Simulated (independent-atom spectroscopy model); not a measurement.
Calculated thin-foil intensities (RBEB ionisation, xraylib yields and rates) for an ideal detector. Only a fixed set of main lines is modelled (Kα, Kβ; from Sc Lℓ, Lη, Lα, Lβ1-4,6,15, Lγ1-3; from Gd Mα and Mβ, which are rough), and Siegbahn partners within 80 eV are merged at their weighted mean. Lines under 0.5 % are left out. Conditions: 200 keV beam, spectrum up to 10 keV.

Question: Which composition gives this spectrum?

```csv
energy (keV),relative intensity
0.525,100.0
2.767,1.9
2.905,3.7
2.957,0.56
3.112,1.1
3.133,49.8
3.286,99.2
3.317,19.3
3.389,4.9
3.487,38.9
3.528,5.0
3.559,10.1
3.608,0.73
3.714,10.9
3.718,2.0
3.922,4.4
3.951,0.91
4.160,1.9
```

In this model the signal per atom, relative to the largest, is 0.502 for the peak at 0.525, 1.00 for the peak at 3.133, 0.995 for the peak at 3.286.

A. CdIn₂O₄
B. Cd₂In₂O₅
C. Cd₂In₃O₆
D. Cd₂In₂O₃

Answer: A. Assignments: 0.525 O Kα1,2, 2.767 Cd Lℓ, 2.905 In Lℓ, 2.957 Cd Lη, 3.112 In Lη, 3.133 Cd Lα1,2, 3.286 In Lα1,2, 3.317 Cd Lβ1, 3.389 Cd Lβ3,4, 3.487 In Lβ1, 3.528 Cd Lβ2,15, 3.559 In Lβ3,4, 3.608 In Lβ6, 3.714 In Lβ2,15, 3.718 Cd Lγ1, 3.922 In Lγ1, 3.951 Cd Lγ2,3, 4.160 In Lγ2,3. Intensity over signal per atom gives O 100.0/0.502 ≈ 200, Cd 49.8/1.00 ≈ 50, In 99.2/0.995 ≈ 100, in the ratio 4 : 1 : 2.
